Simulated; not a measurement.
Zn$_{4}$Te$_{3}$S:
Space group P-4m2 (No. 115); a = b = 4.178 Å, c = 11.707 Å, α = β = γ = 90.00°

| atom | site | symmetry | x | y | z |
|---|---|---|---|---|---|
| Zn | 2g | 2mm. | 0.0000 | 0.5000 | 0.1015 |
| S | 1a | -4m2 | 0.0000 | 0.0000 | 0.0000 |
| Te | 2f | 2mm. | 0.5000 | 0.5000 | 0.2343 |
| Zn | 2g | 2mm. | 0.5000 | 0.0000 | 0.3668 |
| Te | 1d | -4m2 | 0.0000 | 0.0000 | 0.5000 |

Relaxed with PBEsol.

Q: Give the optical modes at the zone centre with their infrared activity from DFPT, PBEsol (plane waves, PAW).

A: Transverse frequencies, without the LO–TO term; a row sums one degenerate level.

| ω (cm⁻¹) | degeneracy | IR ((D/Å)²/amu) | activity | symmetry |
|---|---|---|---|---|
| 48 | 2 | 0.01 | IR-inactive | E |
| 48 | 2 | 0.00 | IR-inactive | E |
| 68 | 2 | 0.02 | IR | E |
| 93 | 1 | 0.00 | IR-inactive | A1 |
| 108 | 1 | 0.03 | IR | B2 |
| 165 | 1 | 1.17 | IR | B2 |
| 182 | 2 | 0.51 | IR | E |
| 184 | 1 | 0.00 | IR-inactive | A1 |
| 185 | 2 | 1.41 | IR | E |
| 189 | 2 | 10.36 | IR | E |
| 195 | 1 | 5.92 | IR | B2 |
| 205 | 1 | 0.00 | IR-inactive | A1 |
| 244 | 2 | 12.67 | IR | E |
| 264 | 1 | 3.70 | IR | B2 |

The start of the workflow was typed in or built on a structure type; neither database checked (COD, Materials Project) lists it. Whether it is the stable phase at ambient conditions was not checked. Symmetry was held in the PBEsol relaxation; whether a distortion lowers the energy is not shown. Scalar-relativistic: spin–orbit coupling is off unless named, which matters more the heavier the elements.

Potentials: the earlier of the program's two PAW sets. The files were generated under PBE; for other functionals the program regenerates the frozen cores, and for LDA and PBEsol the local potential too.
